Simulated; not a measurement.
GaN:
```
CELL_PARAMETERS angstrom
      0.00000     2.10976     2.10976
      2.10976     0.00000     2.10976
      2.10976     2.10976     0.00000
ATOMIC_POSITIONS crystal
  Ga 0.00000 0.00000 0.00000
  N  0.50000 0.50000 0.50000
```

Relaxed with PBEsol.

Decompose the optical modes at the zone centre into irreducible representations, and say which are infrared and Raman allowed.

Point group m-3m: Γ_opt = T1u. Infrared: T1u. Raman: none.

Assign frequencies (DFPT, PBEsol (plane waves, PAW); without the LO–TO term).

T1u 247 cm⁻¹.

Space group Fm-3m (rock salt). This is a known high-pressure phase of the composition, computed here at zero pressure and temperature. The PBEsol relaxation kept the symmetry of its start; phonons on a q-mesh show no instability.

Potentials: the later of the program's two PAW sets.
